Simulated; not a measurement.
A starting guess for ZrRh3:

```
CELL_PARAMETERS angstrom
     -1.95834     1.95834     4.36209
      1.95834    -1.95834     4.36209
      1.95834     1.95834    -4.36209
ATOMIC_POSITIONS crystal
  Rh 0.50000 0.50000 0.00000
  Rh 0.75000 0.25000 0.50000
  Rh 0.25000 0.75000 0.50000
  Zr 0.00000 0.00000 0.00000
```

Task: What pressure does plane-wave PAW r²SCAN find here?

Result: -14.7 GPa.

Task: Cell and atoms are relaxed under the start's symmetry. What changes?

Result: The volume shrinks by 8.5 % and the energy changes by -143 meV/atom; space group I4/mmm. Structure at the end of this first relaxation, on a 12×12×12 k-mesh:
```
CELL_PARAMETERS angstrom
     -1.98123     1.98123     3.90127
      1.98123    -1.98123     3.90127
      1.98123     1.98123    -3.90127
ATOMIC_POSITIONS crystal
  Rh 0.50000 0.50000 0.00000
  Rh 0.75000 0.25000 0.50000
  Rh 0.25000 0.75000 0.50000
  Zr 0.00000 0.00000 0.00000
```

A made-up cell: these elements were put on the sites of a structure type; neither database checked (COD, Materials Project) lists it. COD files the formula under space group No. 221, so this cell is another polymorph or a model. Its standing as an ambient phase is unchecked. The cell was relaxed with r²SCAN under the symmetry of its start; its stability against distortions is not shown here. No spin polarisation was allowed.

Potentials: the earlier of the program's two PAW sets. The files were generated under PBE; for other functionals the program regenerates the frozen cores, and for LDA and PBEsol the local potential too.
